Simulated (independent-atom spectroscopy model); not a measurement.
## MgScMnS₄: photoelectron survey

Material: MgScMnS₄, density 2.885 g/cm³ (from a DFT-relaxed cell). Simulated survey. Each area is atoms × Dirac-Hartree-Slater cross section × dipole angular factor (unpolarised light) × TPP-2M mean free path, with flat transmission and tabulated elemental binding energies, so there are no chemical shifts. The TPP-2M gap parameter is set to 0, which shortens the paths if the solid is an insulator. At this photon energy non-dipole terms are ignored and TPP-2M is extrapolated. Listed are full shells bound by more than 14 eV, with kinetic energy above 150 eV and area above 1 % of the strongest (a doublet is listed only if both partners pass the cuts on binding and kinetic energy, and then whole if its stronger partner passes 1 %); Auger lines and the 2s levels of N, O and F are left out, and shallow levels are bands in real solids.

Conditions: photon energy 9251.7 eV, 60° between source and analyser.

Peaks as binding energy (eV) (assignment, relative intensity): 82.3 (Mn 3s, 1.6), 162.5 (S 2p3/2, 1.0), 163.6 (S 2p1/2, 0.54), 230.9 (S 2s, 8.6), 398.7 (Sc 2p3/2, 1.4), 403.6 (Sc 2p1/2, 0.72), 498.0 (Sc 2s, 6.0), 638.7 (Mn 2p3/2, 3.6), 649.9 (Mn 2p1/2, 2.0), 769.1 (Mn 2s, 10.8), 1303.0 (Mg 1s, 9.2), 2472.0 (S 1s, 100.0), 4492.0 (Sc 1s, 50.6), 6539.0 (Mn 1s, 57.7).

Question: How do the shares of the listed intensity compare with the atomic fractions?

Answer: S: 43.4 % of the intensity, 57.1 % of the atoms; Mn: 29.8 % of the intensity, 14.3 % of the atoms; Sc: 23.1 % of the intensity, 14.3 % of the atoms; Mg: 3.6 % of the intensity, 14.3 % of the atoms. Subshell cross sections and mean free paths differ from peak to peak.
